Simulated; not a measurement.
A geometry of SnO₂ away from equilibrium: step 2 of the relaxation of a relaxed SnO2 cell shaken by Gaussian noise of σ = 0.08 Å a coordinate. Calculation: PBEsol (plane waves to 420 eV, PAW, scalar-relativistic). Γ-centred k-mesh 4×4×4 on the run's cell (coarser than for final values), Fermi–Dirac smearing 0.05 eV.

```xyz
12
Lattice="5.1177 0.0296 0.0396 0.0296 5.1156 -0.0183 0.0396 -0.0183 5.1072" Properties=species:S:1:pos:R:3:forces:R:3 pbc="T T T" free_energy=-28285.288 pressure_GPa=0.3
Sn    -0.0449    -0.0090     0.0367    0.3993   -0.0312   -0.4938
Sn     2.5805     2.5398     0.0265    0.3375    0.2985   -0.1945
Sn     0.0427     2.5247     2.6252    0.0588    0.3905   -0.3399
Sn     2.5134     0.0059     2.5553    0.7820   -0.1574    0.8071
O      1.7630     1.8023     1.7558    0.2993   -0.4356    0.1691
O      4.2973     0.8265     3.3869   -0.0242   -0.1201    0.3787
O      3.4036     4.3294     0.8811   -0.1570   -0.2831   -0.3531
O      0.9675     3.4133     4.3099   -0.5766   -0.0997   -0.3187
O      3.4908     3.4077     3.4678   -0.3143    0.3332   -0.1959
O      0.8332     4.3279     1.7815   -0.3631   -0.2709   -0.3074
O      1.7531     0.8070     4.2718   -0.2803    0.4108    0.5981
O      4.3696     1.8181     0.8170   -0.1616   -0.0351    0.2503
```

Positions in Å, forces in eV/Å, free energy of the cell in eV (comparable only within this code, potentials and settings). Largest force: 1.13 eV/Å, on Sn4 (atoms numbered as listed); the geometry lies 0.02 eV/atom above the end of its relaxation.

No spin polarisation in the result.

The first start was generated by placing the elements on the sites of a structure type. Materials Project lists a structure of SnO2 in the same space group, Pa-3 (No. 205); the sites were not compared with it, nor with measured phases. Known forms of SnO2 include space group No. 136.
